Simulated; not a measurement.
AlN (rock salt)

```
CELL_PARAMETERS angstrom
      0.00000     2.02262     2.02262
      2.02262     0.00000     2.02262
      2.02262     2.02262     0.00000
ATOMIC_POSITIONS crystal
  Al 0.50000 0.50000 0.50000
  N  0.00000 0.00000 0.00000
```

The slice is a {100} plane (indices of the conventional cell) through the point (0.500, 0.500, 0.500) (fractional), spanned by u = [100] and v = [0 1 -1] in vectors of this cell: u (2.86 Å) and v (2.86 Å, at 90° to u). It covers one period; positions are fractions (u, v).

Level of theory: PBEsol (plane waves to 420 eV, PAW, scalar-relativistic). k mesh 14×14×14. Inside the PAW spheres the values are not all-electron values, and peaks at nuclei hang on which shells count as valence. AlN was placed on the given prototype; in this space group it isn't among the measured cells at hand, so whether it has been observed is unchecked; the measured ambient cells at hand have space group No. 186 or 216. AlN was relaxed with its symmetry unable to fall. The relaxation of AlN began in Pnma and ended in this group.

Problem. The ELF has a maximum in the middle third of the Al–N line. Where, and how high?

Solution. 0.84, 1.3 Å from Al.

Problem. What is the valence density on the shortest Al–N line in this plane (2.02 Å), at its midpoint?

Solution. 0.52 e/Å³.

Problem. What is the ELF at the midpoint of the shortest Al–N line in this plane (2.02 Å)?

Solution. 0.80.

Problem. Predict the map of the electron localisation function (ELF) on the slice.

Solution. 
```
|xxx  .:::::::::.  xx|
|xx  .-=++===++=-.  x|
|   .=*#########*=.  |
|  .=#%@@@%%%@@@%#=. |
| .-*%@@@@@@@@@@@%*-.|
|.:=#@@@@@@@@@@@@@#=:|
|::+#@@@@@%#%@@@@@#+:|
|::+#@@@@#xxx#@@@@#+:|
|::=#%@@%xxxxx%@@%#=:|
|::=#%@@#xxxxx#@@%#=:|
|::=#%@@%xxxxx%@@%#=:|
|::+#@@@@#xxx#@@@@#+:|
|::+#@@@@@%#%@@@@@#+:|
|.:=#@@@@@@@@@@@@@#=:|
| .-*%@@@@@@@@@@@%*-.|
|  .=#%@@@%%%@@@%#=. |
|   .=*#########*=.  |
|xx  .-=++===++=-.  x|
|xxx  .:::::::::.  xx|
|xxx   .:::::::.   xx|
```
Scale: ten equal steps from 0.01 (start of ' ') to 0.84 (end of '@'), in the order ' .:-=+*#%@'. Values: electron localisation function (ELF). The map has 20 points along u (one character each, u = 0 at the left) and 20 along v (v = 0 in the bottom row). Points within 0.4 Å of a nucleus are blanked (x), as the pseudised field means little there.
